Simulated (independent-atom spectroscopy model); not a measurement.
X-ray reflectivity of WO₃ / InP / C / MgO

Simulated: specular X-ray reflectivity by Parratt recursion with Névot-Croce roughness and Henke factors; no beam divergence or background; θ is the grazing angle of incidence, not 2θ. Photon energy 17479.3 eV; layers from the top.

```
layer  density (g/cm³)  thickness (nm)  roughness of its top (nm)
  WO₃             6.65            10.6                       0.66
  InP             4.11            9.42                       0.12
    C             1.99            11.3                       0.51
  MgO             3.58       substrate                       0.28
```

```
θ (°)  log₁₀ R
 0.06    -0.03
 0.07    -0.03
 0.08    -0.04
 0.09    -0.04
  0.1    -0.05
 0.11    -0.07
 0.12    -0.06
 0.13    -0.10
 0.14    -0.16
 0.15    -0.30
 0.16    -0.53
 0.17    -0.61
 0.18    -0.67
 0.19    -0.81
  0.2    -1.06
 0.21    -1.30
 0.22    -1.46
 0.23    -1.63
 0.24    -1.98
 0.25    -2.84
 0.26    -2.77
 0.27    -2.08
 0.28    -1.85
 0.29    -1.84
  0.3    -1.97
 0.31    -2.24
 0.32    -2.47
 0.33    -2.46
 0.34    -2.36
 0.35    -2.35
 0.36    -2.47
 0.37    -2.71
 0.38    -2.96
 0.39    -3.05
  0.4    -3.05
 0.41    -3.16
 0.42    -3.55
 0.43    -5.13
 0.44    -3.77
 0.45    -3.16
```

The reflectivity stays below one half from 0.16° on. Away from its ends the grid shows 3 minima deeper than 0.02 in log₁₀ R, and log₁₀ R is -3.2 at 0.45°.
